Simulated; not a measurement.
**Computed properties of SrHfO₃**

SrHfO$_{3}$:
```yaml
crystal:
  lattice:
    - [-2.85714, 2.85714, 4.13561]
    - [2.85714, -2.85714, 4.13561]
    - [2.85714, 2.85714, -4.13561]
  atoms:
    - { symbol: Sr, position: [0.25000, 0.75000, 0.50000] }
    - { symbol: Sr, position: [0.75000, 0.25000, 0.50000] }
    - { symbol: Hf, position: [0.50000, 0.50000, 0.00000] }
    - { symbol: Hf, position: [0.00000, 0.00000, 0.00000] }
    - { symbol: O, position: [0.69257, 0.19257, 0.88514] }
    - { symbol: O, position: [0.30743, 0.80743, 0.11486] }
    - { symbol: O, position: [0.19257, 0.30743, 0.50000] }
    - { symbol: O, position: [0.80743, 0.69257, 0.50000] }
    - { symbol: O, position: [0.75000, 0.75000, 0.00000] }
    - { symbol: O, position: [0.25000, 0.25000, 0.00000] }
```

Space group I4/mcm (No. 140); conventional cell a = b = 5.7143 Å, c = 8.2712 Å, α = β = γ = 90.00°.

Method: PBEsol (plane waves, PAW). The cell and atoms are relaxed at this level. Other levels are named where they apply.

Cell and energy:

```json
{
 "volume_per_atom": "13.50 Å³",
 "density": "7.72 g/cm³",
 "Formation energy from the elements (no fitted shifts)": "-3.38 eV/atom"
}
```

Electronic structure:

```json
{
  "band_gap": "4.09 eV (smallest direct gap 4.09 eV)",
  "valence_band_maximum": "on the Γ–M line, 15 % of the way from Γ",
  "conduction_band_minimum": "at Γ",
  "Electron effective mass, band 1 of 2 at the edge": "0.81 along x, 0.47 along z (mₑ)",
  "Electron effective mass, band 2 of 2 at the edge": "0.74 along x, 0.47 along z (mₑ)",
  "Electron effective mass with spin–orbit coupling": "0.47, 0.77, 0.77 mₑ (principal values)",
  "Hole effective mass with spin–orbit coupling": "0.51, 0.51, 5.1 mₑ (principal values)",
  "HSE06 gap on the PBEsol cell": "5.78 eV",
  "Gap with spin–orbit coupling": "3.95 eV"
}
```

Mechanics:

```json
{
  "Bulk modulus (Birch–Murnaghan fit)": "159 GPa",
  "Pressure derivative B′": "4.1"
}
```

Dielectric response:

```json
{
  "Electronic dielectric constant ε∞ (DFPT)": "4.44 (xx = yy), 4.58 (zz)",
  "Born charges (a third of the trace)": "Sr +2.53, Hf +5.70, O -2.75 to -2.73 e"
}
```

Phonons:

```json
{
  "Highest zone-centre frequency (without LO–TO term)": "817 cm⁻¹",
  "zone_centre_stability": "unstable, softest mode 79i cm⁻¹"
}
```

The workflow started from a Materials Project entry (that database holds measured and hypothetical structures alike); the Crystallography Open Database copy checked does not list it. COD files the formula under space group No. 62, 63, 221. Its standing as an ambient phase is unchecked. The cell was relaxed with PBEsol under the symmetry of its start. No spin polarisation was allowed. The references are the lowest solids computed at this level, not always the standard phases (solids in place of the gases). Scalar-relativistic: spin–orbit coupling is off unless named, which matters more the heavier the elements.

Potentials: the later of the program's two PAW sets.
